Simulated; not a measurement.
Input and command of a calculation (plane waves; scalar-relativistic PAW potentials unless the input names others):

```yaml
crystal:
  lattice:
    - [4.9996821626, 0.0, 0.0]
    - [0.0, 4.9996821626, 0.0]
    - [0.0, 0.0, 4.9996821626]
  atoms:
    - { symbol: Rb, position: [0.0, 0.0, 0.0] }
    - { symbol: Pd, position: [0.5, 0.5, 0.5] }
    - { symbol: Cl, position: [0.0, 0.5, 0.5] }
    - { symbol: Cl, position: [0.5, 0.0, 0.5] }
    - { symbol: Cl, position: [0.5, 0.5, 0.0] }
basis:
  ecutwfc: 500
kpoints:
  mp_grid: { grid: [8, 8, 8] }
hamiltonian:
  xc: r2scan
scf:
  occupations: { method: gaussian, width: 0.1 }
  convergence: { dr2_threshold: 1.0e-14 }
  max_iter: 60
output:
  forces: true
  eigenvalues: true
  stress: true
```

```bash
dft run input.yaml --threads 1 --pin off --max-ram 2560MiB --backend cpu --events-out ev --progress --plain --runs-dir out
```

Abridged log:
```
Basis set: ecut = 500 eV, 3191 PW (Γ), exchange–correlation on 160×160×160 points (64 copies of the dense FFT grid, shifted against one another)
Bands: 29, of which v1, the nominal top of the filled ones, is band 24 counted from 1 (23 counted from 0)
Symmetry: 48 space group operations
k-points: 35 of 512
SCF iter   1: F=—  HF=-13520.939931 eV  |F-HF|=—  |Δ(HF+E_count)|=         —  Δρ=6.48e-3  dr2=1.68e-2  dr2_τ=4.20e-2  ethr=1.77e-3  ⟨swp⟩=7.9  Hψ=4920  notcnv=0
SCF iter   2: F=—  HF=-13520.980072 eV  |F-HF|=—  |Δ(HF+E_count)|=   4.01e-2  Δρ=1.06e-3  dr2=1.57e-3  dr2_τ=1.89e-4  ethr=3.50e-5  ⟨swp⟩=2.0  Hψ=2149  notcnv=0  defer=21
SCF iter   3: F=—  HF=-13520.979733 eV  |F-HF|=—  |Δ(HF+E_count)|=   3.38e-4  Δρ=4.29e-4  dr2=2.30e-4  dr2_τ=2.85e-5  ethr=3.28e-6  ⟨swp⟩=2.0  Hψ=1691  notcnv=0  defer=21
SCF iter   4: F=—  HF=-13520.979676 eV  |F-HF|=—  |Δ(HF+E_count)|=   5.79e-5  Δρ=1.02e-4  dr2=1.04e-5  dr2_τ=2.79e-6  ethr=4.78e-7  ⟨swp⟩=2.2  Hψ=1618  notcnv=0  defer=21
SCF iter   5: F=—  HF=-13520.979673 eV  |F-HF|=—  |Δ(HF+E_count)|=   3.01e-6  Δρ=5.02e-5  dr2=3.17e-6  dr2_τ=2.03e-7  ethr=2.17e-8  ⟨swp⟩=2.2  Hψ=1654  notcnv=0  defer=21
SCF iter   6: F=—  HF=-13520.979675 eV  |F-HF|=—  |Δ(HF+E_count)|=   2.19e-6  Δρ=7.67e-6  dr2=6.38e-8  dr2_τ=6.92e-9  ethr=6.61e-9  ⟨swp⟩=2.7  Hψ=1706  notcnv=0  defer=21
SCF iter   7: F=—  HF=-13520.979675 eV  |F-HF|=—  |Δ(HF+E_count)|=   1.61e-8  Δρ=1.05e-6  dr2=1.30e-9  dr2_τ=2.11e-10  ethr=1.33e-10  ⟨swp⟩=2.0  Hψ=1458  notcnv=0  defer=21
SCF iter   8: F=—  HF=-13520.979675 eV  |F-HF|=—  |Δ(HF+E_count)|=  4.44e-10  Δρ=1.90e-7  dr2=3.69e-11  dr2_τ=5.22e-12  ethr=2.71e-12  ⟨swp⟩=2.0  Hψ=1702  notcnv=0  defer=21
SCF iter   9: F=—  HF=-13520.979675 eV  |F-HF|=—  |Δ(HF+E_count)|=  3.64e-12  Δρ=2.22e-8  dr2=2.23e-13  dr2_τ=9.31e-14  ethr=7.69e-14 (applied; sched 1.00e-12)  ⟨swp⟩=2.0  Hψ=1789  notcnv=0  defer=21
SCF iter  10: F=-13520.979675 eV  HF=-13520.979675 eV  |F-HF|=0.00e0  |Δ(HF+E_count)|=    0.00e0  Δρ=1.26e-9  dr2=1.03e-15  dr2_τ=5.31e-16  ethr=1.00e-12  ⟨swp⟩=8.0  Hψ=4246  notcnv=0
SCF 1 converged in 10 iterations: F = -13520.979675 eV  dr2 = 1.03e-15
SCF converged after 10 iterations
Free energy (F): -13520.979675 eV
Harris-Foulkes:  -13520.979675 eV  (|F-HF|=0.00e0)
Internal energy: -13520.972405 eV  (E = F + TS)
E sigma→0 (E₀):  -13520.976040 eV
Entropy (-TS):   -0.007270 eV (-1.454 meV/atom)
Fermi energy:    5.217043 eV
--- Forces (eV/Å), atoms counted from 1 ---
  atom   1  Rb     0.00000000     0.00000000     0.00000000
  atom   2  Pd     0.00000000     0.00000000     0.00000000
  atom   3  Cl     0.00000000     0.00000000     0.00000000
  atom   4  Cl     0.00000000     0.00000000     0.00000000
  atom   5  Cl     0.00000000     0.00000000     0.00000000
--- Stress (GPa, compression-positive) ---
       -1.402618       0.000000       0.000000
        0.000000      -1.402618       0.000000
        0.000000       0.000000      -1.402618
  P = ⅓ Tr σ = -1.4026 GPa (-14.026 kbar)
```

One setting here is needlessly strict: a threshold far tighter than needed (scf.convergence.dr2_threshold: not typed → 1e-14). It leaves the result as it was and can only cost iterations: the run converged in 10 SCF iterations (reference: 6) with an energy at zero smearing within 0.01 meV/atom of the reference's, pressure -1.40 GPa, largest force 0.000 eV/Å, no gap on the mesh. A reference run from the same start on usual settings converged with pressure -1.40 GPa, largest force 0.000 eV/Å, no gap on the mesh.

It took 21 s on 1 thread of Arm Neoverse V2, on a shared host, peak memory 0.69 GiB.